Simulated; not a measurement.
AlRu (rock salt, space group No. 225) at seven volumes, PBEsol (plane waves, PAW), scaled uniformly. One row is withheld.

| V (Å³/atom) | P (GPa) |
|---|---|
| 13.629 | 17.99 |
| 14.078 | 11.02 |
| 14.527 | 5.08 |
| 14.976 | 0.00 |
| 15.426 | -4.34 |
| 15.875 | -8.04 |
| 16.324 | ? |

Question: Fit the shown pressures and predict the withheld one.

Answer: P = (3/2)B₀(x^(7/2) − x^(5/2))[1 + (3/4)(B′ − 4)(x − 1)] with x = (V₀/V)^(2/3). Least squares on the six rows gives V₀ = 14.976 Å³/atom, B₀ = 156 GPa, B′ = 4.24. At V = 16.324, x = 0.9442 and P = -11.20 GPa. The run itself gave -11.20 GPa.

Space group Fm-3m (rock salt). The start of the workflow was typed in or built on a structure type; neither database checked (COD, Materials Project) lists it. COD files the formula under space group No. 221, so this cell is another polymorph or a model. Whether it is the stable phase at ambient conditions was not checked. Symmetry was held in the PBEsol relaxation. At this level the phase is mechanically unstable. The run is not spin-polarised. Its formation energy is positive at this level, so the cell may be metastable or incomplete.

Potentials: the earlier of the program's two PAW sets. The files were generated under PBE; for other functionals the program regenerates the frozen cores, and for LDA and PBEsol the local potential too.
